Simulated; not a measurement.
In the unnamed program at the PBE level (PAW), AlN in the rock salt structure (Fm-3m) relaxes to a = 4.070 Å. Al has 6 nearest neighbours from 2.03 Å (octahedral); N has 6 nearest neighbours from 2.03 Å (octahedral). Against the elements it lies at -1192 meV/atom, with no fitted shifts.

It is gapped at this level: 4.44 eV (indirect). The valence maximum lies at Γ and the conduction minimum at X (3 equivalent valleys). Electrons at the band edge weigh 0.33, 0.33, 0.58 mₑ (principal values).

An equation-of-state fit gives a bulk modulus of 251 GPa.

This is a known high-pressure phase of the composition, computed here at zero pressure and temperature. The cell was relaxed with PBE under the symmetry of its start; its stability against distortions is not shown here. The references are the lowest solids computed at this level, not always the standard phases (solids in place of the gases).

Potentials: the earlier of the program's two PAW sets.
